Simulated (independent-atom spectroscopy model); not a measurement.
**CuIr₂S₄: X-ray fluorescence**

Material: CuIr₂S₄, density 8.101 g/cm³ (from a cell in the Crystallography Open Database). Simulated primary fluorescence of a thick homogeneous sample (Sherman equation, xraylib cascade cross sections); no secondary enhancement or detector response. Only a fixed set of main lines is modelled (Kα, Kβ; from Sc Lℓ, Lη, Lα, Lβ1-4,6,15, Lγ1-3; from Gd Mα and Mβ, which are rough), and Siegbahn partners within 80 eV are merged at their weighted mean. Lines under 1 keV or 0.3 % are left out.

Conditions: 59.54 keV photons, incidence 90°, take-off 30° from the surface.

| energy (keV) | assignment | relative intensity | depth (μm) |
| --- | --- | --- | --- |
| 1.979 | Ir Mα1,2 | 2.2 | 0.60 |
| 2.052 | Ir Mβ | 0.85 | 0.55 |
| 8.041 | Cu Kα1,2 | 19.8 | 4.0 |
| 8.041 | Ir Lℓ | 4.3 | 4.0 |
| 8.905 | Cu Kβ1,3 | 3.4 | 5.2 |
| 9.167 | Ir Lα1,2 | 100.0 | 4.6 |
| 9.650 | Ir Lη | 1.7 | 5.2 |
| 10.510 | Ir Lβ4 | 23.9 | 6.4 |
| 10.525 | Ir Lβ6 | 1.7 | 6.4 |
| 10.708 | Ir Lβ1 | 83.9 | 6.7 |
| 10.868 | Ir Lβ3 | 31.1 | 7.0 |
| 10.919 | Ir Lβ2,15 | 28.3 | 7.0 |
| 12.513 | Ir Lγ1 | 12.2 | 5.0 |
| 12.841 | Ir Lγ2 | 3.9 | 4.1 |
| 12.924 | Ir Lγ3 | 5.0 | 4.2 |

The depth is the 1/e sampling depth of each line in this geometry.

No peak is listed for S: its lines are not excited, lie outside the range or fall under the cut.
